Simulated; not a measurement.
Data:

CaCd2P2:
Space group P-3m1 (No. 164); a = b = 4.247 Å, c = 6.928 Å, α = β = 90.00°, γ = 120.00°

| atom | site | symmetry | x | y | z |
|---|---|---|---|---|---|
| Ca | 1a | -3m. | 0.0000 | 0.0000 | 0.0000 |
| Cd | 2d | 3m. | 0.6667 | 0.3333 | 0.3617 |
| P | 2d | 3m. | 0.3333 | 0.6667 | 0.2387 |

This is the PBEsol-relaxed structure.

All from DFT-PBEsol with PAW potentials, unless another level is named. Give the Born charges (a third of the trace).

Ca +2.74, Cd +1.93, P -3.30 e.

Next, the electronic dielectric constant ε∞ (DFPT)?

12.1 (xx = yy), 11.7 (zz).

Next, the Bader charges?

Ca +1.39, Cd +0.44, P -1.14 e.

The first step of the workflow began from a Materials Project structure, measured or hypothetical; the Crystallography Open Database files this formula in space group No. 164, but the cells were not matched. Its standing as an ambient phase is unchecked. The cell was relaxed with PBEsol under the symmetry of its start; its stability against distortions is not shown here. Scalar-relativistic: spin–orbit coupling is off unless named, which matters more the heavier the elements.

Potentials: the later of the program's two PAW sets.
